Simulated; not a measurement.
PdCl2:
```
CELL_PARAMETERS angstrom
      3.54609     0.00000     0.00000
      0.00000    10.50831     0.00000
      0.00000     0.00000     3.34665
ATOMIC_POSITIONS crystal
  Pd 0.00000 0.00000 0.50000
  Pd 0.50000 0.50000 0.00000
  Cl 0.63933 0.63926 0.50000
  Cl 0.36067 0.36074 0.50000
  Cl 0.86067 0.13926 0.00000
  Cl 0.13933 0.86074 0.00000
```

Relaxed with LDA.

Q: Give the Bader charges and basin volumes of the independent atoms, LDA in a plane-wave PAW code.

A: 

```
atom  Bader charge (e)  Bader volume (Å³)
----  ----------------  -----------------
Pd1              +0.55               18.0
Cl3              -0.28               22.2
```

Space group Pnnm. The first step of the workflow began from a Materials Project structure, measured or hypothetical; the Crystallography Open Database files this formula in space group No. 58, but the cells were not matched. Whether it is the stable phase at ambient conditions was not checked. Symmetry was held in the LDA relaxation; whether a distortion lowers the energy is not shown. The run is not spin-polarised. A crystal of weakly bound chains computed without a dispersion correction: the cell and the soft elastic constants depend strongly on that.

Potentials: the later of the program's two PAW sets.
